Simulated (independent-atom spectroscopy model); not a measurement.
Electron backscattering and penetration of LiCo₈O₁₆

Material: LiCo₈O₁₆, density 4.488 g/cm³ (from a DFT-relaxed cell). Simulated by single-scattering Monte Carlo in a thick homogeneous target (6000 tracks per energy, so values carry statistical noise): Dirac partial-wave elastic cross sections of free atoms and continuous slowing down by the Joy-Luo formula, without straggling or secondary electrons. Tracks are followed down to 3 % of the beam energy or 100 eV, whichever is larger.

Beam tilt 0° from the normal.

```tsv
beam (keV)	backscatter coefficient	mean exit energy / beam energy	depth holding 99 % of tracks (nm)	median deposition depth (nm)	radius holding 90 % of exits (nm)
5	0.21	0.65	190	66	110
7	0.21	0.66	340	120	190
20	0.21	0.63	2000	690	1200
```

Run: 0.99 s of CPU time on 1 thread of Intel(R) Xeon(R) Processor @ 2.60GHz (shared host), peak memory 0.87 GiB.
